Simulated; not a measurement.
The relaxed structure here is a generated cell of Be: the first start was made by placing the elements on the sites of a structure type, and the end was not matched to a known phase here, so it may be hypothetical. Known forms of Be include space group No. 194.

The end point of a relaxation of Be. Space group Ia-3 (No. 206), AFLOW prototype A_cI16_206_c (as in Si). Method: PBEsol (plane waves to 420 eV, PAW, scalar-relativistic).

```cif
data_Be16
_chemical_formula_sum 'Be16'
_space_group_name_H-M_alt 'Ia-3'
_space_group_IT_number 206
_space_group_name_Hall '-I 2b 2c 3'
_cell_length_a 5.75149
_cell_length_b 5.75149
_cell_length_c 5.75149
_cell_angle_alpha 90.000
_cell_angle_beta 90.000
_cell_angle_gamma 90.000
loop_
_atom_site_label
_atom_site_type_symbol
_atom_site_symmetry_multiplicity
_atom_site_Wyckoff_symbol
_atom_site_fract_x
_atom_site_fract_y
_atom_site_fract_z
_atom_site_occupancy
Be1 Be 16 c 0.12928 0.12928 0.12928 1
```
(The calculation used a cell of 8 atoms; values per cell refer to that cell.)

```json
{
  "volume_per_atom": "11.89 Å³",
  "band_gap": "no gap (metallic)",
  "Density of states at the Fermi level": "about 0.40 states/eV/atom (0.05 eV Fermi–Dirac broadening, 12×12×12 k-mesh)",
  "shortest_distances": "Be–Be 2.03 Å",
  "k-mesh": "12×12×12"
}
```

Band energies at high-symmetry points (eV from the Fermi level; labels of this space group; no spin-orbit coupling), from −5 eV up to 1.2 eV:

```csv
point,energies
Γ,-2.20 -2.20 -1.74 -1.74 -1.74 -1.61 -1.61 -1.61 -1.08 -1.08 -1.08 -0.26
H,–
N,-3.71 -3.71 -2.88 -2.88 0.07 0.07 0.30 0.30
P,0.53 0.53 0.53 0.53 0.84 0.84 0.84 0.84
```

No spin polarisation in the result.

The run could not lower the symmetry of its start; a shaken copy of this end point relaxes with PBEsol to P6₃/mmc (No. 194), 1.44 eV/atom lower.
